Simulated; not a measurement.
## ZrSiS, vacancy hop by nudged elastic band

Input:

```yaml
crystal:
  lattice:
    - [7.186192, 0.0, 0.0]
    - [0.0, 7.186192, 0.0]
    - [0.0, 0.0, 8.166588]
  atoms:
    - { symbol: S, position: [0.00242632, 0.24910481, 0.62089618] }
    - { symbol: S, position: [0.24866883, -0.00330298, 0.38107569] }
    - { symbol: Si, position: [-0.00431272, -0.00228684, 0.00107296] }
    - { symbol: Si, position: [0.25081542, 0.24775458, -0.00288241] }
    - { symbol: Zr, position: [-0.00012327, 0.24914169, 0.27100859] }
    - { symbol: Zr, position: [0.2531531, -0.00102116, 0.72990521] }
    - { symbol: S, position: [-0.00021095, 0.74867978, 0.62221868] }
    - { symbol: S, position: [0.24473429, 0.50226524, 0.37531361] }
    - { symbol: Si, position: [0.00137655, 0.49811338, -0.00311965] }
    - { symbol: Si, position: [0.24934474, 0.74999947, 0.0028274] }
    - { symbol: Zr, position: [-0.00131281, 0.7538633, 0.26743297] }
    - { symbol: Zr, position: [0.24938976, 0.50002766, 0.72592636] }
    - { symbol: S, position: [0.50403987, 0.24933373, 0.62392592] }
    - { symbol: S, position: [0.7519468, 0.00232962, 0.37490683] }
    - { symbol: Si, position: [0.49811149, -0.00189042, -0.00398993] }
    - { symbol: Zr, position: [0.50281475, 0.24953073, 0.27632147] }
    - { symbol: Zr, position: [0.74909842, 0.00120397, 0.72598644] }
    - { symbol: S, position: [0.49611078, 0.74743212, 0.62267652] }
    - { symbol: S, position: [0.75237498, 0.50184742, 0.37818526] }
    - { symbol: Si, position: [0.50216061, 0.49675175, 0.00149986] }
    - { symbol: Si, position: [0.75026645, 0.74891685, -0.00418608] }
    - { symbol: Zr, position: [0.49727353, 0.75374158, 0.27603336] }
    - { symbol: Zr, position: [0.75215541, 0.50175929, 0.73123185] }
kpoints:
  mp_grid: { grid: [2, 2, 2] }
magnetization:
  spin_polarized: false
scf:
  occupations: { method: cold, width: 0.15 }
hamiltonian:
  pseudopotentials: { kind: paw }
  xc: pbe
basis:
  ecutwfc: 420
neb:
  images: 3
  relax_end_points: true
  climbing: true
  f_tol: 0.1
  max_iterations: 40
  order_check: false
  final_atoms:
    - { symbol: S, position: [0.00242632, 0.24910481, 0.62089618] }
    - { symbol: S, position: [0.24866883, -0.00330298, 0.38107569] }
    - { symbol: Si, position: [-0.00431272, -0.00228684, 0.00107296] }
    - { symbol: Si, position: [0.25081542, 0.24775458, -0.00288241] }
    - { symbol: Zr, position: [-0.00012327, 0.24914169, 0.27100859] }
    - { symbol: Zr, position: [0.2531531, -0.00102116, 0.72990521] }
    - { symbol: S, position: [-0.00021095, 0.74867978, 0.62221868] }
    - { symbol: S, position: [0.24473429, 0.50226524, 0.37531361] }
    - { symbol: Si, position: [0.00137655, 0.49811338, -0.00311965] }
    - { symbol: Si, position: [0.24934474, 0.74999947, 0.0028274] }
    - { symbol: Zr, position: [-0.00131281, 0.7538633, 0.26743297] }
    - { symbol: Zr, position: [0.24938976, 0.50002766, 0.72592636] }
    - { symbol: S, position: [0.50403987, 0.24933373, 0.62392592] }
    - { symbol: S, position: [0.7519468, 0.00232962, 0.37490683] }
    - { symbol: Si, position: [0.75054683, 0.25092037, 0.00166354] }
    - { symbol: Zr, position: [0.50281475, 0.24953073, 0.27632147] }
    - { symbol: Zr, position: [0.74909842, 0.00120397, 0.72598644] }
    - { symbol: S, position: [0.49611078, 0.74743212, 0.62267652] }
    - { symbol: S, position: [0.75237498, 0.50184742, 0.37818526] }
    - { symbol: Si, position: [0.50216061, 0.49675175, 0.00149986] }
    - { symbol: Si, position: [0.75026645, 0.74891685, -0.00418608] }
    - { symbol: Zr, position: [0.49727353, 0.75374158, 0.27603336] }
    - { symbol: Zr, position: [0.75215541, 0.50175929, 0.73123185] }
```

Run with:

```bash
dft run input.yaml --threads 4 --pin off --max-ram 8192MiB --backend cpu --events-out ev --progress --plain --runs-dir out
```

Origin of the cell: a database entry, scaled a little.

The cell is 2×2×1 cells of ZrSiS with one Si taken out; atom 15 (Si) hops into the empty site, 2.57 Å away before the end points are relaxed. All atoms were shaken by about 0.02 Å first.

Output (shortened):

```
SCF iter   1: F=—  HF=-45164.502055 eV  Δρ=3.87e-3  dr2=7.45e-2
SCF iter   2: F=—  HF=-45164.509220 eV  S|Δr|=    0.00e0  Δρ=2.23e-3  dr2=2.48e-2
SCF iter   3: F=—  HF=-45164.514611 eV  S|Δr|=    0.00e0  Δρ=2.80e-4  dr2=6.47e-4
SCF iter   4: F=—  HF=-45164.514563 eV  S|Δr|=    0.00e0  Δρ=9.83e-5  dr2=1.17e-4
SCF iter   5: F=—  HF=-45164.514542 eV  S|Δr|=    0.00e0  Δρ=2.98e-5  dr2=9.42e-6
SCF iter   6: F=—  HF=-45164.513667 eV  S|Δr|=    0.00e0  Δρ=8.25e-6  dr2=4.88e-7
SCF iter   7: F=-45164.513667 eV  HF=-45164.513667 eV  S|Δr|=    0.00e0  Δρ=2.11e-6  dr2=3.84e-8
NEB iter   1: max|band force component| = 1.332e0 eV/Å  barrier→ = 1.2191 eV  barrier← = 1.2194 eV  Δτ_max = 0.2000 Å  (44 SCF iters)
NEB iter   2: max|band force component| = 9.853e-1 eV/Å  barrier→ = 1.2029 eV  barrier← = 1.2032 eV  Δτ_max = 0.1077 Å  (23 SCF iters)
NEB iter   3: max|band force component| = 1.275e-1 eV/Å  barrier→ = 0.9794 eV  barrier← = 0.9797 eV  CI = image 2  Δτ_max = 0.0201 Å  (24 SCF iters)
NEB iter   4: max|band force component| = 8.686e-2 eV/Å  barrier→ = 0.9680 eV  barrier← = 0.9683 eV  CI = image 2  Δτ_max = 0.0072 Å  (21 SCF iters)
NEB iter   5: max|band force component| = 9.864e-2 eV/Å  barrier→ = 0.9657 eV  barrier← = 0.9660 eV  CI = image 2  Δτ_max = 0.0000 Å  (6 SCF iters)
--- NEB band (5 images, 5 band iterations, 118 SCF iterations, 55 more in tests of the images' electronic states and relaxations of end points) ---
  forward barrier  = 0.965709 eV
  backward barrier = 0.966001 eV
  lagrangian_above_aufbau_ev (what the smearing adds, to first order; not taken off the barriers): saddle image -0.005685 eV, end points -0.008509 and -0.008673 eV
  climbing image's point = of an order that was not read
  energies are F+E_penalty+E_count in eV, relative to image 0
  image     s (Å)  Δ vs image 0  max|band force component| (eV/Å)
      0    0.0000      0.000000                                 —
      1    0.6349      0.482198                          9.864e-2
  *   2    1.2712      0.965709                          1.721e-2
      3    1.9060      0.484205                          9.808e-2
      4    2.5401     -0.000292                                 —
```

The converged band:

```
image  path over all atoms (Å)  ΔF (eV)  Si x     y  z (Å)
    0                     0.00    0.000  3.61  0.01   0.00
    1                     0.63    0.482  4.04  0.45   0.00
    2                     1.27    0.966  4.49  0.90   0.00
    3                     1.91    0.484  4.94  1.35   0.00
    4                     2.54    0.000  5.38  1.78   0.00
```

Highest image (2), forces in eV/Å:

```xyz
23
Lattice="7.186 0.000 0.000 0.000 7.186 0.000 0.000 0.000 8.167" Properties=species:S:1:pos:R:3:forces:R:3 pbc="T T T" image=2
S     0.000    1.787    5.110    0.003   -0.003   -0.002
S     1.797    0.006    3.055   -0.003    0.003    0.002
Si    0.007    0.029   -0.017    0.016    0.017   -0.002
Si    1.791    1.764    0.015   -0.017   -0.017    0.002
Zr   -0.007    1.796    2.188    0.002    0.008    0.009
Zr    1.805   -0.003    5.976   -0.002   -0.008   -0.009
S     0.032    5.356    5.067   -0.003    0.002    0.000
S     1.765    3.623    3.098    0.002   -0.002    0.000
Si    0.020    3.611   -0.001    0.009    0.009    0.000
Si    1.777    5.368   -0.001   -0.009   -0.009    0.000
Zr   -0.012    5.400    2.187    0.004   -0.004    0.001
Zr    1.809    3.579    5.978   -0.004    0.004   -0.001
S     3.605    1.784    5.097    0.002   -0.002    0.016
S     5.379    0.010    3.067   -0.002    0.002   -0.016
Si    4.492    0.897   -0.001    0.000    0.000    0.000
Zr    3.525    1.863    2.287   -0.006    0.006   -0.001
Zr    5.459   -0.070    5.878    0.006   -0.005    0.001
S     3.602    5.388    5.110    0.003   -0.004   -0.002
S     5.382    3.591    3.055   -0.002    0.004    0.002
Si    3.625    3.598    0.015    0.017    0.017    0.002
Si    5.359    5.382   -0.017   -0.017   -0.017   -0.002
Zr    3.592    5.396    2.188   -0.008   -0.002    0.009
Zr    5.392    3.584    5.976    0.008    0.002   -0.009
```

Barrier of this path: 0.97 eV forwards, 0.97 eV backwards, after 5 band iterations.

Caveats: no moments, though an odd count or open d shells may carry them; the k mesh is coarse if the cell is a metal; a small cell with a neutral vacancy and no spin, whose shape can make like sites unlike; the cell is held at a rescaled volume, and strain moves barriers; the hop was drawn among near neighbours and need not be the easiest path; few images and a loose tolerance, and neither the top nor the ends were tested for their order.

The run took 2.9 min on 4 threads of Intel(R) Xeon(R) Platinum 8488C (Sapphire Rapids) (shared host), peak memory 2.1 GiB, from the program's own first density.
